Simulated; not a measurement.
A run. Input:

Input:
```yaml
crystal:
  lattice:
    - [0.0, 1.945, 1.945]
    - [1.945, 0.0, 1.945]
    - [1.945, 1.945, 0.0]
  atoms:
    - { symbol: Pd, position: [0.0, 0.0, 0.0] }
kpoints:
  mp_grid: { grid: [14, 14, 14] }
hamiltonian:
  xc: r2scan
  dispersion: d4
  pseudopotentials: { kind: paw }
scf:
  occupations: { method: gaussian, width: 0.1 }
relax:
  f_tol: 0.02
  max_steps: 150
  cell: {}
output: { eigenvalues: true }
```

Output (shortened):

```
Pseudopotential: Pd, paw, valence charge 18
Functional definition: r2SCAN
Crystal: 1 atoms, lattice volume = 14.716 Å³
Basis set: ecut = 500 eV, 339 PW (Γ), exchange–correlation on 96×96×96 points (64 copies of the dense FFT grid, shifted against one another)
Bands: 13, of which v1, the nominal top of the filled ones, is band 9 counted from 1 (8 counted from 0)
Symmetry: 48 space group operations
Space group: Fm-3m (ITA 225), of the structure as read, at distance tolerance 2.5e-5 Å
k-points: 104 of 2744
SCF iter   1: F=—  HF=-6985.895075 eV  |F-HF|=—  |Δ(HF+E_count)|=         —  Δρ=2.14e-2  dr2=5.07e-2  dr2_τ=9.68e-3  ethr=1.77e-3  ⟨swp⟩=5.2  Hψ=7974  notcnv=0
preconditioner: auto → none
SCF iter   2: F=—  HF=-6985.899405 eV  |F-HF|=—  |Δ(HF+E_count)|=   4.33e-3  Δρ=9.28e-3  dr2=4.43e-3  dr2_τ=1.18e-3  ethr=2.82e-4  ⟨swp⟩=1.8  Hψ=2321  notcnv=0
SCF iter   3: F=—  HF=-6985.901232 eV  |F-HF|=—  |Δ(HF+E_count)|=   1.83e-3  Δρ=4.55e-3  dr2=2.70e-3  dr2_τ=1.32e-4  ethr=2.46e-5  ⟨swp⟩=2.0  Hψ=2191  notcnv=0
SCF iter   4: F=—  HF=-6985.900852 eV  |F-HF|=—  |Δ(HF+E_count)|=   3.80e-4  Δρ=9.06e-4  dr2=1.20e-4  dr2_τ=3.70e-6  ethr=1.50e-5  ⟨swp⟩=2.1  Hψ=1765  notcnv=0
SCF iter   5: F=—  HF=-6985.900871 eV  |F-HF|=—  |Δ(HF+E_count)|=   1.88e-5  Δρ=3.43e-4  dr2=1.40e-5  dr2_τ=8.50e-7  ethr=6.69e-7  ⟨swp⟩=2.1  Hψ=1968  notcnv=0
SCF iter   6: F=—  HF=-6985.900875 eV  |F-HF|=—  |Δ(HF+E_count)|=   4.01e-6  Δρ=1.39e-4  dr2=2.43e-6  dr2_τ=9.05e-8  ethr=7.80e-8  ⟨swp⟩=1.2  Hψ=1456  notcnv=0
SCF iter   7: F=—  HF=-6985.900874 eV  |F-HF|=—  |Δ(HF+E_count)|=   4.57e-7  Δρ=3.78e-5  dr2=1.88e-7  dr2_τ=5.60e-9  ethr=1.35e-8  ⟨swp⟩=2.0  Hψ=1922  notcnv=0
SCF iter   8: F=-6985.900874 eV  HF=-6985.900874 eV  |F-HF|=8.71e-9  |Δ(HF+E_count)|=   3.18e-8  Δρ=1.03e-5  dr2=1.33e-8  dr2_τ=4.63e-10  ethr=5.56e-10  ⟨swp⟩=4.2  Hψ=4310  notcnv=0
SCF 1 converged in 8 iterations: F = -6985.900874 eV  dr2 = 1.33e-8
relax step   1: F+E_penalty+E_count = -6985.90087414 eV  Δ(F+E_penalty+E_count) = +0.000e0 eV  max|allowed force component| = 0.000e0 eV/Å  Δτ_max = 0.0000 Å  P = +1.338 GPa  Ω = 14.716 Å³  (8 SCF iters, dr2 threshold 1.00e-7 eV, accepted)
Crystal: 1 atoms, lattice volume = 14.890 Å³
iter 1 solved again at ethr=4.66e-6 eV; its pass at ethr=3.10e-3 eV (dr2=8.39e-4 eV) is discarded
SCF iter   1: F=—  HF=-6985.896450 eV  |F-HF|=—  |Δ(HF+E_count)|=         —  Δρ=2.52e-3  dr2=9.57e-4  dr2_τ=3.05e-3  ethr=4.66e-6  ⟨swp⟩=2.0  Hψ=8868  notcnv=0
preconditioner: auto → none
SCF iter   2: F=—  HF=-6985.901048 eV  |F-HF|=—  |Δ(HF+E_count)|=   4.60e-3  Δρ=2.76e-3  dr2=9.58e-4  dr2_τ=8.28e-5  ethr=4.66e-6  ⟨swp⟩=2.1  Hψ=2107  notcnv=0
SCF iter   3: F=—  HF=-6985.900795 eV  |F-HF|=—  |Δ(HF+E_count)|=   2.53e-4  Δρ=8.57e-4  dr2=7.68e-5  dr2_τ=5.40e-6  ethr=4.66e-6  ⟨swp⟩=2.4  Hψ=1916  notcnv=0
SCF iter   4: F=—  HF=-6985.900776 eV  |F-HF|=—  |Δ(HF+E_count)|=   1.94e-5  Δρ=4.07e-4  dr2=2.45e-5  dr2_τ=8.97e-7  ethr=4.26e-7  ⟨swp⟩=2.2  Hψ=2124  notcnv=0
SCF iter   5: F=—  HF=-6985.900772 eV  |F-HF|=—  |Δ(HF+E_count)|=   3.97e-6  Δρ=2.26e-4  dr2=7.45e-6  dr2_τ=1.94e-7  ethr=1.36e-7  ⟨swp⟩=1.0  Hψ=1352  notcnv=0
SCF iter   6: F=—  HF=-6985.900771 eV  |F-HF|=—  |Δ(HF+E_count)|=   1.08e-6  Δρ=1.28e-4  dr2=2.38e-6  dr2_τ=7.38e-8  ethr=4.14e-8  ⟨swp⟩=1.0  Hψ=1352  notcnv=0
SCF iter   7: F=—  HF=-6985.900771 eV  |F-HF|=—  |Δ(HF+E_count)|=   3.80e-7  Δρ=6.94e-5  dr2=6.90e-7  dr2_τ=2.42e-8  ethr=1.32e-8  ⟨swp⟩=1.0  Hψ=1352  notcnv=0
SCF iter   8: F=-6985.900770 eV  HF=-6985.900770 eV  |F-HF|=4.46e-8  |Δ(HF+E_count)|=   1.44e-7  Δρ=2.11e-5  dr2=6.38e-8  dr2_τ=2.23e-9  ethr=5.56e-10  ⟨swp⟩=2.3  Hψ=4616  notcnv=0
SCF 2 converged in 8 iterations: F = -6985.900770 eV  dr2 = 6.38e-8
relax step   2: F+E_penalty+E_count = -6985.90077037 eV  Δ(F+E_penalty+E_count) = +1.038e-4 eV  max|allowed force component| = 0.000e0 eV/Å  Δτ_max = 0.0000 Å  P = -0.927 GPa  Ω = 14.890 Å³  energy of the carried Pulay correction = -3.121e-4 eV  (8 SCF iters, …
Crystal: 1 atoms, lattice volume = 14.819 Å³
iter 1 solved again at ethr=7.66e-7 eV; its pass at ethr=3.10e-3 eV (dr2=1.38e-4 eV) is discarded
SCF iter   1: F=—  HF=-6985.900369 eV  |F-HF|=—  |Δ(HF+E_count)|=         —  Δρ=1.01e-3  dr2=1.52e-4  dr2_τ=5.11e-4  ethr=7.66e-7  ⟨swp⟩=2.1  Hψ=8639  notcnv=0
preconditioner: auto → none
SCF iter   2: F=—  HF=-6985.901156 eV  |F-HF|=—  |Δ(HF+E_count)|=   7.87e-4  Δρ=1.10e-3  dr2=1.50e-4  dr2_τ=1.29e-5  ethr=7.66e-7  ⟨swp⟩=2.1  Hψ=2078  notcnv=0
SCF iter   3: F=—  HF=-6985.901114 eV  |F-HF|=—  |Δ(HF+E_count)|=   4.25e-5  Δρ=3.41e-4  dr2=1.21e-5  dr2_τ=8.49e-7  ethr=7.66e-7  ⟨swp⟩=2.4  Hψ=1880  notcnv=0
SCF iter   4: F=—  HF=-6985.901111 eV  |F-HF|=—  |Δ(HF+E_count)|=   2.33e-6  Δρ=1.55e-4  dr2=3.54e-6  dr2_τ=1.29e-7  ethr=6.74e-8  ⟨swp⟩=2.2  Hψ=2130  notcnv=0
SCF iter   5: F=—  HF=-6985.901111 eV  |F-HF|=—  |Δ(HF+E_count)|=   5.56e-7  Δρ=8.58e-5  dr2=1.07e-6  dr2_τ=2.77e-8  ethr=1.97e-8  ⟨swp⟩=1.0  Hψ=1352  notcnv=0
SCF iter   6: F=—  HF=-6985.901111 eV  |F-HF|=—  |Δ(HF+E_count)|=   1.52e-7  Δρ=4.91e-5  dr2=3.47e-7  dr2_τ=1.07e-8  ethr=5.94e-9  ⟨swp⟩=1.0  Hψ=1352  notcnv=0
SCF iter   7: F=-6985.901111 eV  HF=-6985.901111 eV  |F-HF|=6.41e-8  |Δ(HF+E_count)|=   5.64e-8  Δρ=2.55e-5  dr2=9.28e-8  dr2_τ=3.14e-9  ethr=5.56e-10  ⟨swp⟩=3.0  Hψ=4411  notcnv=0
SCF 3 converged in 7 iterations: F = -6985.901111 eV  dr2 = 9.28e-8
relax step   3: F+E_penalty+E_count = -6985.90111063 eV  Δ(F+E_penalty+E_count) = -3.403e-4 eV  max|allowed force component| = 0.000e0 eV/Å  Δτ_max = 0.0000 Å  P = -0.014 GPa  Ω = 14.819 Å³  energy of the carried Pulay correction = -1.840e-4 eV  (7 SCF iters, …
Crystal: 1 atoms, lattice volume = 14.819 Å³
iter 1 solved again at ethr=2.89e-8 eV; its pass at ethr=3.10e-3 eV (dr2=5.21e-6 eV) is discarded
SCF iter   1: F=—  HF=-6985.901308 eV  |F-HF|=—  |Δ(HF+E_count)|=         —  Δρ=4.72e-5  dr2=1.34e-7  dr2_τ=1.94e-7  ethr=2.89e-8  ⟨swp⟩=2.4  Hψ=11102  notcnv=0
preconditioner: auto → none
SCF iter   2: F=—  HF=-6985.901308 eV  |F-HF|=—  |Δ(HF+E_count)|=   3.16e-7  Δρ=2.41e-5  dr2=3.61e-8  dr2_τ=1.50e-8  ethr=7.44e-10  ⟨swp⟩=2.1  Hψ=2163  notcnv=0
SCF iter   3: F=—  HF=-6985.901308 eV  |F-HF|=—  |Δ(HF+E_count)|=   1.64e-9  Δρ=1.21e-5  dr2=2.52e-9  dr2_τ=4.52e-9  ethr=2.00e-10  ⟨swp⟩=2.4  Hψ=1854  notcnv=0
SCF iter   4: F=—  HF=-6985.901308 eV  |F-HF|=—  |Δ(HF+E_count)|=   7.61e-9  Δρ=2.34e-6  dr2=8.98e-11  dr2_τ=1.83e-10  ethr=1.40e-11  ⟨swp⟩=2.1  Hψ=2209  notcnv=0
SCF iter   5: F=-6985.901308 eV  HF=-6985.901308 eV  |F-HF|=2.73e-12  |Δ(HF+E_count)|=  3.89e-10  Δρ=2.52e-7  dr2=5.34e-12  dr2_τ=1.51e-12  ethr=1.00e-12  ⟨swp⟩=5.3  Hψ=5208  notcnv=0
SCF 4 converged in 5 iterations: F = -6985.901308 eV  dr2 = 5.34e-12
relax step   4: F+E_penalty+E_count = -6985.90130774 eV  Δ(F+E_penalty+E_count) = -1.971e-4 eV  max|allowed force component| = 0.000e0 eV/Å  Δτ_max = 0.0000 Å  P = -0.007 GPa  Ω = 14.819 Å³  stress off target by 6.53e-3 GPa  SCF on the basis re-selected at …
basis re-selected at this cell: Δ(F+E_penalty+E_count) = -1.971e-4 eV, ΔP = +0.008 GPa vs the last step
SCF converged after 5 iterations
Stability not checked: this state was not tested for a lower state beside it, because too few of the mixer's solves of this state at the end of the SCF gave a …
Free energy (F): -6985.901308 eV
Harris-Foulkes:  -6985.901308 eV  (|F-HF|=2.73e-12)
Internal energy: -6985.887617 eV  (E = F + TS)
E sigma→0 (E₀):  -6985.894462 eV
Entropy (-TS):   -0.013691 eV (-13.691 meV/atom)
Fermi energy:    19.486364 eV
--- Per-component energies (eV) ---
  E_band       = -156.148172
  E_kinetic    = 515.501696
  E_local      = -1759.770071  (includes V_loc(G=0)·N_el)
  E_nonlocal   = 217.738795
  E_hartree    = 716.806827
  E_xc         = -160.332256
  E_vxc        = -232.513244  (∫ρ·V_xc dr)
  E_paw        = -3772.135941  (= ΣΔE_a)
  E_vpaw       = -347.803942  (= ΣTr[D̂ρ^β])
  E_aug_tail   = 0.000111  (compensation charges beyond the density's cutoff)
  E_vtau       = 17.084713  (kinetic-family band-sum trace: ∫τ·v_τ [+ j·A + Jᵃ·Aᵃ] dr)
  E_ewald      = -2743.076376
  E_disp       = -0.168315  (pairwise vdW)
  E_core_change = -0.452087  (= ΣΔE_core)
  E_smearing   = -0.013691  (= −TS)
  E_closure    =  0.000000  (closes the sum)
  Σ components = -6985.901308   (vs F -6985.901308, Δ=0.00e0)
  [band-id]    e_kinetic+e_local+e_nonlocal+2·e_hartree+e_vxc+e_vpaw+e_augmentation_tail+e_vtau = -156.148289   (vs E_band -156.148172, Δ=-1.17e-4)
--- Forces (eV/Å), atoms counted from 1 ---
  atom   1  Pd     0.00000000     0.00000000     0.00000000
  max |Σ_I F_I| component: 0.0 eV/Å
--- Stress (GPa, compression-positive) ---
       -0.006528       0.000000       0.000000
        0.000000      -0.006528       0.000000
        0.000000       0.000000      -0.006528
  P = ⅓ Tr σ = -0.0065 GPa (-0.065 kbar)
--- Band table (eV; the first three rows and the last of 104) ---
  k-point 0: bands = ["-66.9421", "-31.6070", "-31.6070", "-31.6070", "12.3776", "16.5893", "16.5893", "16.5893", "18.1821", "18.1821", "37.2356", "42.1311", "42.1311"]
  k-point 1: bands = ["-66.9393", "-31.6285", "-31.6101", "-31.6101", "12.5691", "16.5242", "16.6544", "16.6544", "18.1519", "18.1519", "37.4318", "41.0037", "42.3506"]
  k-point 2: bands = ["-66.9314", "-31.6885", "-31.6186", "-31.6186", "13.1021", "16.3908", "16.8035", "16.8035", "18.1126", "18.1126", "37.6829", "39.0150", "42.9559"]
  k-point 103: bands = ["-66.8663", "-31.9160", "-31.8618", "-31.7695", "15.0097", "15.5904", "16.5774", "18.1864", "19.7861", "27.8810", "29.8604", "30.4198", "31.7323"]
--- Relaxed structure (3 steps of the walk, 3 accepted, 1 SCFs on fresh bases) ---
  F+E_penalty+E_count = -6985.90130774 eV   max|allowed force component| = 0.000e0 eV/Å   (the final SCF, on the basis selected at the relaxed cell)
  cell:  # Å, volume = 14.8185 Å³
    - [0.0, 1.9495087742369606, 1.9495087742369601]
    - [1.9495087742369606, 0.0, 1.9495087742369601]
    - [1.9495087742369606, 1.9495087742369606, 0.0]
  atoms:
    - { symbol: Pd, position: [0.0, 0.0, 0.0] }
```

Cost: roughly 22 core-seconds on shared cores.

The cell was relaxed with r²SCAN+D4 under the symmetry of its start. No spin polarisation was allowed. The pairwise dispersion correction was not fitted to metals. Scalar-relativistic: spin–orbit coupling is off unless named, which matters more the heavier the elements.

Potentials: the later of the program's two PAW sets.

The program is a plane-wave DFT code.
